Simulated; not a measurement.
BeS:
```xyz
8
Lattice="5.8096 0.0000 0.0000 0.0000 3.4443 0.0000 0.0000 0.0000 5.9079" Properties=species:S:1:pos:R:3 pbc="T T T"
Be     0.8353     0.8611     2.3869
Be     2.0695     2.5832     5.3409
Be     4.9743     2.5832     3.5210
Be     3.7401     0.8611     0.5671
S      4.5207     0.8611     2.4694
S      4.1937     2.5832     5.4234
S      1.2889     2.5832     3.4385
S      1.6159     0.8611     0.4846
```

x, y and z are the axes in which the lattice vectors are written.

Task: Give the high-frequency dielectric tensor and the Born effective charge tensors of the independent atoms from DFPT, plane-wave PAW LDA.

Result: 
ε∞:
```
4.98  0.00  0.00
0.00  5.23  0.00
0.00  0.00  5.17
```
Z* of atom 1 (Be), rows: field, columns: displacement, in e:
```
 1.50   0.00  -0.52
 0.00   1.62   0.00
-0.26   0.00   1.60
```
Z* of atom 5 (S), rows: field, columns: displacement, in e:
```
-1.50   0.00  -0.30
 0.00  -1.62   0.00
-0.42   0.00  -1.60
```

Space group Pnma. The start of the workflow was typed in or built on a structure type; neither database checked (COD, Materials Project) lists it. COD files the formula under space group No. 216, so this cell is another polymorph or a model. Its standing as an ambient phase is unchecked. Symmetry was held in the LDA relaxation; phonons on a q-mesh show no instability. The volume moved by 19 % from the start of the relaxation. The relaxed crystal is a three-dimensional network of Be-centred tetrahedra.

Potentials: the earlier of the program's two PAW sets. The files were generated under PBE; for other functionals the program regenerates the frozen cores, and for LDA and PBEsol the local potential too.
